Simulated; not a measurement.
A run. Input:

Input:
```yaml
crystal:
  lattice:
    - [3.0133750396, 0.0, 0.0]
    - [-1.5066875198, 2.6096593354, 0.0]
    - [0.0, 0.0, 9.7820757741]
  atoms:
    - { symbol: O, position: [0.0, 0.0, 0.6462223019] }
    - { symbol: Ti, position: [0.3333333333, 0.6666666667, 0.7392587816] }
    - { symbol: C, position: [0.6666666667, 0.3333333333, 0.8726777567] }
    - { symbol: Ti, position: [0.0, 0.0, 0.0] }
    - { symbol: C, position: [0.3333333333, 0.6666666667, 0.1273222433] }
    - { symbol: Ti, position: [0.6666666667, 0.3333333333, 0.2607412184] }
    - { symbol: O, position: [0.0, 0.0, 0.3537776981] }
kpoints:
  mp_grid: { grid: [16, 16, 5] }
basis: { xc_grid: 2 }
hamiltonian:
  xc: pbe
  dispersion: d3bj
  pseudopotentials: { kind: paw }
scf:
  occupations: { method: gaussian, width: 0.05 }
relax:
  f_tol: 0.01
  max_steps: 60
  cell: { stress_tol: 0.03 }
output: { eigenvalues: true }
```

Output (shortened):

```
Pseudopotential: O, paw, valence charge 6
Pseudopotential: Ti, paw, valence charge 12
Pseudopotential: C, paw, valence charge 4
Functional definition: PBE
Crystal: 7 atoms, lattice volume = 76.925 Å³
Basis set: ecut = 420 eV, 1449 PW (Γ), exchange–correlation on 48×48×144 points (8 copies of the dense FFT grid, shifted against one another)
Bands: 35, of which v1, the nominal top of the filled ones, is band 28 counted from 1 (27 counted from 0)
Symmetry: 12 space group operations
Space group: P-3m1 (ITA 164), of the structure as read, at distance tolerance 4.3e-5 Å
k-points: 132 of 1280
SCF iter   1: F=—  HF=-9144.905175 eV  |F-HF|=—  |Δ(HF+E_count)|=         —  Δρ=8.20e-3  dr2=2.04e-1  ethr=1.77e-3  ⟨swp⟩=5.0  Hψ=18882  notcnv=0  defer=18
preconditioner: auto → LDOS
SCF iter   2: F=—  HF=-9144.916166 eV  |F-HF|=—  |Δ(HF+E_count)|=   1.10e-2  Δρ=1.03e-2  dr2=2.71e-1  ethr=3.65e-4  ⟨swp⟩=2.1  Hψ=7165  notcnv=0  defer=278
SCF iter   3: F=—  HF=-9144.887996 eV  |F-HF|=—  |Δ(HF+E_count)|=   2.82e-2  Δρ=1.40e-3  dr2=3.56e-3  ethr=3.65e-4  ⟨swp⟩=2.2  Hψ=5801  notcnv=0  defer=278
SCF iter   4: F=—  HF=-9144.888329 eV  |F-HF|=—  |Δ(HF+E_count)|=   3.33e-4  Δρ=3.42e-4  dr2=9.80e-5  ethr=6.36e-6  ⟨swp⟩=2.1  Hψ=6179  notcnv=0  defer=278
SCF iter   5: F=—  HF=-9144.888268 eV  |F-HF|=—  |Δ(HF+E_count)|=   6.07e-5  Δρ=1.37e-4  dr2=1.93e-5  ethr=1.75e-7  ⟨swp⟩=2.1  Hψ=6737  notcnv=0  defer=278
SCF iter   6: F=—  HF=-9144.888267 eV  |F-HF|=—  |Δ(HF+E_count)|=   1.67e-6  Δρ=7.02e-5  dr2=5.77e-6  ethr=3.44e-8  ⟨swp⟩=2.1  Hψ=6198  notcnv=0  defer=278
SCF iter   7: F=—  HF=-9144.888266 eV  |F-HF|=—  |Δ(HF+E_count)|=   7.59e-7  Δρ=1.56e-5  dr2=3.53e-7  ethr=1.03e-8  ⟨swp⟩=2.1  Hψ=5457  notcnv=0  defer=278
SCF iter   8: F=-9144.888266 eV  HF=-9144.888266 eV  |F-HF|=3.09e-8  |Δ(HF+E_count)|=   2.72e-8  Δρ=5.71e-6  dr2=3.80e-8  ethr=1.79e-10  ⟨swp⟩=9.6  Hψ=18597  notcnv=0
SCF 1 converged in 8 iterations: F = -9144.888266 eV  dr2 = 3.80e-8
relax step   1: F+E_penalty+E_count = -9144.88826588 eV  Δ(F+E_penalty+E_count) = +0.000e0 eV  max|allowed force component| = 2.195e-2 eV/Å  Δτ_max = 0.0000 Å  P = -0.013 GPa  Ω = 76.925 Å³  (8 SCF iters, dr2 threshold 1.00e-7 eV, accepted)
Crystal: 7 atoms, lattice volume = 76.880 Å³
Basis set: ecut = 420 eV, 1461 PW (Γ), exchange–correlation on 48×48×144 points (8 copies of the dense FFT grid, shifted against one another)
iter 1 solved again at ethr=6.47e-7 eV; its pass at ethr=3.10e-3 eV (dr2=3.62e-4 eV) is discarded
SCF iter   1: F=—  HF=-9144.888501 eV  |F-HF|=—  |Δ(HF+E_count)|=         —  Δρ=5.65e-4  dr2=3.13e-4  ethr=6.47e-7  ⟨swp⟩=3.2  Hψ=26199  notcnv=0
preconditioner: auto → LDOS
SCF iter   2: F=—  HF=-9144.888459 eV  |F-HF|=—  |Δ(HF+E_count)|=   4.13e-5  Δρ=5.91e-4  dr2=5.29e-4  ethr=5.59e-7  ⟨swp⟩=2.0  Hψ=6553  notcnv=0
SCF iter   3: F=—  HF=-9144.888392 eV  |F-HF|=—  |Δ(HF+E_count)|=   6.77e-5  Δρ=2.66e-4  dr2=7.48e-5  ethr=5.59e-7  ⟨swp⟩=2.0  Hψ=6529  notcnv=0
SCF iter   4: F=—  HF=-9144.888380 eV  |F-HF|=—  |Δ(HF+E_count)|=   1.17e-5  Δρ=2.96e-5  dr2=1.45e-6  ethr=1.33e-7  ⟨swp⟩=2.0  Hψ=6459  notcnv=0
SCF iter   5: F=-9144.888380 eV  HF=-9144.888380 eV  |F-HF|=5.04e-8  |Δ(HF+E_count)|=   2.15e-7  Δρ=8.62e-6  dr2=6.37e-8  ethr=7.61e-10  ⟨swp⟩=6.9  Hψ=20107  notcnv=0
SCF 2 converged in 5 iterations: F = -9144.888380 eV  dr2 = 6.37e-8
relax step   2: F+E_penalty+E_count = -9144.88837987 eV  Δ(F+E_penalty+E_count) = -1.140e-4 eV  max|allowed force component| = 2.945e-2 eV/Å  Δτ_max = 0.0040 Å  P = +0.003 GPa  Ω = 76.880 Å³  energy of the carried Pulay correction = +1.247e-4 eV  (5 SCF …
Crystal: 7 atoms, lattice volume = 76.918 Å³
iter 1 solved again at ethr=2.75e-7 eV; its pass at ethr=3.10e-3 eV (dr2=1.54e-4 eV) is discarded
SCF iter   1: F=—  HF=-9144.888608 eV  |F-HF|=—  |Δ(HF+E_count)|=         —  Δρ=3.92e-4  dr2=1.29e-4  ethr=2.75e-7  ⟨swp⟩=2.6  Hψ=24870  notcnv=0
preconditioner: auto → LDOS
SCF iter   2: F=—  HF=-9144.888625 eV  |F-HF|=—  |Δ(HF+E_count)|=   1.70e-5  Δρ=3.99e-4  dr2=2.29e-4  ethr=2.30e-7  ⟨swp⟩=2.0  Hψ=6620  notcnv=0
SCF iter   3: F=—  HF=-9144.888593 eV  |F-HF|=—  |Δ(HF+E_count)|=   3.23e-5  Δρ=1.32e-4  dr2=1.90e-5  ethr=2.30e-7  ⟨swp⟩=2.0  Hψ=6471  notcnv=0
SCF iter   4: F=—  HF=-9144.888520 eV  |F-HF|=—  |Δ(HF+E_count)|=   7.31e-5  Δρ=2.04e-5  dr2=2.76e-7  ethr=3.39e-8  ⟨swp⟩=2.0  Hψ=6656  notcnv=0
SCF iter   5: F=—  HF=-9144.888519 eV  |F-HF|=—  |Δ(HF+E_count)|=   6.50e-7  Δρ=6.31e-6  dr2=2.44e-8  ethr=4.92e-10  ⟨swp⟩=2.1  Hψ=6620  notcnv=0
SCF iter   6: F=—  HF=-9144.888519 eV  |F-HF|=—  |Δ(HF+E_count)|=   1.60e-9  Δρ=1.88e-6  dr2=2.45e-9  ethr=4.35e-11  ⟨swp⟩=2.0  Hψ=6476  notcnv=0
SCF iter   7: F=—  HF=-9144.888519 eV  |F-HF|=—  |Δ(HF+E_count)|=  2.15e-10  Δρ=4.55e-7  dr2=7.93e-11  ethr=4.37e-12  ⟨swp⟩=2.2  Hψ=6525  notcnv=0
SCF iter   8: F=-9144.888519 eV  HF=-9144.888519 eV  |F-HF|=1.82e-12  |Δ(HF+E_count)|=  9.64e-11  Δρ=1.11e-7  dr2=5.36e-12  ethr=1.00e-12  ⟨swp⟩=7.0  Hψ=23382  notcnv=0
SCF 3 converged in 8 iterations: F = -9144.888519 eV  dr2 = 5.36e-12
relax step   3: F+E_penalty+E_count = -9144.88851919 eV  Δ(F+E_penalty+E_count) = -2.533e-4 eV  max|allowed force component| = 6.985e-3 eV/Å  Δτ_max = 0.0010 Å  P = +0.001 GPa  Ω = 76.918 Å³  energy of the carried Pulay correction = +1.956e-5 eV  (8 SCF iters, accepted)
Crystal: 7 atoms, lattice volume = 76.946 Å³
iter 1 solved again at ethr=1.00e-7 eV; its pass at ethr=3.10e-3 eV (dr2=5.61e-5 eV) is discarded
SCF iter   1: F=—  HF=-9144.888529 eV  |F-HF|=—  |Δ(HF+E_count)|=         —  Δρ=1.69e-4  dr2=6.07e-5  ethr=1.00e-7  ⟨swp⟩=2.0  Hψ=24455  notcnv=0
preconditioner: auto → LDOS
SCF iter   2: F=—  HF=-9144.888469 eV  |F-HF|=—  |Δ(HF+E_count)|=   5.98e-5  Δρ=1.22e-4  dr2=4.33e-5  ethr=1.00e-7  ⟨swp⟩=2.1  Hψ=6608  notcnv=0
SCF iter   3: F=—  HF=-9144.888462 eV  |F-HF|=—  |Δ(HF+E_count)|=   7.33e-6  Δρ=4.77e-5  dr2=2.49e-6  ethr=7.74e-8  ⟨swp⟩=2.0  Hψ=6306  notcnv=0
SCF iter   4: F=—  HF=-9144.888455 eV  |F-HF|=—  |Δ(HF+E_count)|=   6.38e-6  Δρ=1.73e-5  dr2=2.55e-7  ethr=4.44e-9  ⟨swp⟩=2.0  Hψ=6468  notcnv=0
SCF iter   5: F=-9144.888455 eV  HF=-9144.888455 eV  |F-HF|=9.25e-9  |Δ(HF+E_count)|=   3.14e-8  Δρ=4.36e-6  dr2=1.44e-8  ethr=2.97e-11  ⟨swp⟩=4.6  Hψ=20766  notcnv=0
SCF 4 converged in 5 iterations: F = -9144.888455 eV  dr2 = 1.44e-8
relax step   4: F+E_penalty+E_count = -9144.88845512 eV  Δ(F+E_penalty+E_count) = +6.408e-5 eV  max|allowed force component| = 2.772e-3 eV/Å  Δτ_max = 0.0013 Å  P = +0.009 GPa  Ω = 76.946 Å³  energy of the carried Pulay correction = -5.776e-5 eV  (5 SCF …
Crystal: 7 atoms, lattice volume = 76.946 Å³
iter 1 solved again at ethr=6.79e-8 eV; its pass at ethr=3.10e-3 eV (dr2=3.81e-5 eV) is discarded
SCF iter   1: F=—  HF=-9144.888564 eV  |F-HF|=—  |Δ(HF+E_count)|=         —  Δρ=4.76e-5  dr2=5.57e-8  ethr=6.79e-8  ⟨swp⟩=4.0  Hψ=33040  notcnv=0
preconditioner: auto → LDOS
SCF iter   2: F=—  HF=-9144.888527 eV  |F-HF|=—  |Δ(HF+E_count)|=   3.79e-5  Δρ=5.19e-6  dr2=2.83e-8  ethr=9.95e-11  ⟨swp⟩=3.0  Hψ=10168  notcnv=0
SCF iter   3: F=—  HF=-9144.888527 eV  |F-HF|=—  |Δ(HF+E_count)|=   2.25e-9  Δρ=3.80e-6  dr2=1.56e-8  ethr=5.05e-11  ⟨swp⟩=2.1  Hψ=7646  notcnv=0
SCF iter   4: F=—  HF=-9144.888527 eV  |F-HF|=—  |Δ(HF+E_count)|=   8.38e-9  Δρ=1.23e-6  dr2=1.60e-9  ethr=2.78e-11  ⟨swp⟩=2.1  Hψ=5783  notcnv=0
SCF iter   5: F=—  HF=-9144.888527 eV  |F-HF|=—  |Δ(HF+E_count)|=   1.27e-9  Δρ=4.82e-7  dr2=2.12e-10  ethr=2.86e-12  ⟨swp⟩=2.1  Hψ=6192  notcnv=0
SCF iter   6: F=-9144.888527 eV  HF=-9144.888527 eV  |F-HF|=9.09e-12  |Δ(HF+E_count)|=  8.19e-11  Δρ=1.02e-7  dr2=1.10e-11  ethr=1.00e-12  ⟨swp⟩=6.2  Hψ=23784  notcnv=0
SCF 5 converged in 6 iterations: F = -9144.888527 eV  dr2 = 1.10e-11
relax step   5: F+E_penalty+E_count = -9144.88852661 eV  Δ(F+E_penalty+E_count) = -7.149e-5 eV  max|allowed force component| = 2.719e-3 eV/Å  Δτ_max = 0.0000 Å  P = +0.010 GPa  Ω = 76.946 Å³  stress off target by 1.40e-2 GPa  SCF on the basis re-selected at …
basis re-selected at this cell: Δ(F+E_penalty+E_count) = -7.149e-5 eV, ΔP = +0.001 GPa vs the last step
the relaxation is at rest under the 12 symmetry operations that the run kept from its start: a minimum is not shown …
SCF converged after 6 iterations
Free energy (F): -9144.888527 eV
Harris-Foulkes:  -9144.888527 eV  (|F-HF|=9.09e-12)
Internal energy: -9144.887242 eV  (E = F + TS)
E sigma→0 (E₀):  -9144.887884 eV
Entropy (-TS):   -0.001284 eV (-0.183 meV/atom)
Fermi energy:    11.722774 eV
--- Per-component energies (eV) ---
  E_band       = -488.546638
  E_kinetic    = 1350.851310
  E_local      = -4207.424512  (includes V_loc(G=0)·N_el)
  E_nonlocal   = 162.890627
  E_hartree    = 1737.537611
  E_xc         = -541.922980
  E_vxc        = -681.139315  (∫ρ·V_xc dr)
  E_paw        = -3651.745056  (= ΣΔE_a)
  E_vpaw       = -588.805432  (= ΣTr[D̂ρ^β])
  E_aug_tail   = 0.005386  (compensation charges beyond the density's cutoff)
  E_ewald      = -3992.739063
  E_disp       = -2.340567  (pairwise vdW)
  E_smearing   = -0.001284  (= −TS)
  E_closure    = 0.000000  (closes the sum)
  Σ components = -9144.888527   (vs F -9144.888527, Δ=0.00e0)
  [band-id]    e_kinetic+e_local+e_nonlocal+2·e_hartree+e_vxc+e_vpaw+e_augmentation_tail = -488.546713   (vs E_band -488.546638, Δ=-7.47e-5)
--- Forces (eV/Å), atoms counted from 1 ---
  atom   1  O      0.00000000     0.00000000    -0.00271854
  atom   2  Ti     0.00000000     0.00000000     0.00245624
  atom   3  C      0.00000000     0.00000000    -0.00144878
  atom   4  Ti     0.00000000     0.00000000     0.00000000
  atom   5  C      0.00000000     0.00000000     0.00144878
  atom   6  Ti     0.00000000     0.00000000    -0.00245624
  atom   7  O      0.00000000     0.00000000     0.00271854
  max |Σ_I F_I| component: 1.85e-17 eV/Å
--- Stress (GPa, compression-positive) ---
        0.008090       0.000000       0.000000
        0.000000       0.008090       0.000000
        0.000000       0.000000       0.014024
  P = ⅓ Tr σ = 0.0101 GPa (0.101 kbar)
--- Band table (eV; the first three rows and the last of 132) ---
  k-point 0: bands = ["-45.7246", "-45.7240", "-44.8639", "-22.0390", "-22.0089", "-21.7791", "-21.7791", "-21.7789", "-21.7789", "-21.1675", "-20.9352", "-20.9352", "-7.0916", "-6.9491", "-0.1780", "1.5307", "5.6301", "6.9599", "6.9599", "6.9763", "6.9763", …
  k-point 1: bands = ["-45.7245", "-45.7240", "-44.8639", "-22.0393", "-22.0086", "-21.7791", "-21.7791", "-21.7789", "-21.7789", "-21.1675", "-20.9352", "-20.9352", "-7.0897", "-6.9511", "-0.1741", "1.5211", "5.7274", "6.9402", "6.9402", "6.9678", "6.9969", …
  k-point 2: bands = ["-45.7245", "-45.7240", "-44.8639", "-22.0398", "-22.0081", "-21.7791", "-21.7791", "-21.7789", "-21.7789", "-21.1675", "-20.9352", "-20.9352", "-7.0864", "-6.9546", "-0.1679", "1.5055", "5.9728", "6.5544", "6.9244", "6.9244", "7.0140", …
  k-point 131: bands = ["-45.6521", "-45.6521", "-44.7970", "-22.1911", "-22.1843", "-22.0715", "-22.0714", "-21.8932", "-21.8913", "-21.2578", "-21.2050", "-21.0947", "-6.5365", "-6.4279", "2.1620", "2.2264", "6.3982", "6.4536", "6.8140", "7.1140", "7.2813", …
--- Relaxed structure (4 steps of the walk, 3 accepted, 1 SCFs on fresh bases) ---
  F+E_penalty+E_count = -9144.88852661 eV   max|allowed force component| = 2.719e-3 eV/Å   (the final SCF, on the basis selected at the relaxed cell)
  cell:  # Å, volume = 76.9460 Å³
    - [3.011188661858306, 0.0, 3.858578776556156e-19]
    - [-1.505594330929153, 2.6077658767569636, -1.9292893882781252e-19]
    - [1.2525792334759422e-18, 0.0, 9.798943933791294]
  atoms:
    - { symbol: O, position: [0.0, 0.0, 0.6462515366899299] }
    - { symbol: Ti, position: [0.3333333333333333, 0.6666666666666666, 0.7393707239558519] }
    - { symbol: C, position: [0.6666666666666666, 0.3333333333333333, 0.8726627893335958] }
    - { symbol: Ti, position: [0.0, 0.0, 0.0] }
    - { symbol: C, position: [0.3333333333333333, 0.6666666666666666, 0.12733721066640435] }
    - { symbol: Ti, position: [0.6666666666666666, 0.3333333333333333, 0.26062927604414804] }
    - { symbol: O, position: [0.0, 0.0, 0.35374846331007015] }
```

Cost: about 110 core-seconds (a rough figure) on shared cores.

The start of the workflow was typed in or built on a structure type; neither database checked (COD, Materials Project) lists it. Whether it is the stable phase at ambient conditions was not checked. Symmetry was held in the PBE+D3(BJ) relaxation; whether a distortion lowers the energy is not shown. The run is not spin-polarised.

Potentials: the later of the program's two PAW sets.

The program is a plane-wave DFT code.
